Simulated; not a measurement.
GdN (rock salt, Fm-3m) at seven volumes, the unnamed program at the PBE level (PAW), scaled uniformly. One row is withheld.

```json
[
 {"V (Å³/atom)": "14.081", "P (GPa)": "16.81"},
 {"V (Å³/atom)": "14.546", "P (GPa)": "10.34"},
 {"V (Å³/atom)": "15.010", "P (GPa)": "4.78"},
 {"V (Å³/atom)": "15.474", "P (GPa)": "0.00"},
 {"V (Å³/atom)": "15.938", "P (GPa)": "-4.09"},
 {"V (Å³/atom)": "16.402", "P (GPa)": "?"},
 {"V (Å³/atom)": "16.867", "P (GPa)": "-10.58"}
]
```

Problem. Fit the shown pressures and predict the withheld one.

Solution. P = (3/2)B₀(x^(7/2) − x^(5/2))[1 + (3/4)(B′ − 4)(x − 1)] with x = (V₀/V)^(2/3). Least squares on the six rows gives V₀ = 15.475 Å³/atom, B₀ = 147 GPa, B′ = 4.11. At V = 16.402, x = 0.9620 and P = -7.59 GPa. The run itself gave -7.58 GPa.

The PBE relaxation kept the symmetry of its start. Spin order of the final state: ferromagnetic, chosen from 3 collinear starts compared on coarse meshes (ties went to the first, and starts can fall back to one state), not a proven ground state. The 4f shell is in the valence, and the state reached may lie above the lowest one. No Hubbard U is applied. Scalar-relativistic: spin–orbit coupling is off unless named, which matters more the heavier the elements.

Potentials: the later of the program's two PAW sets.
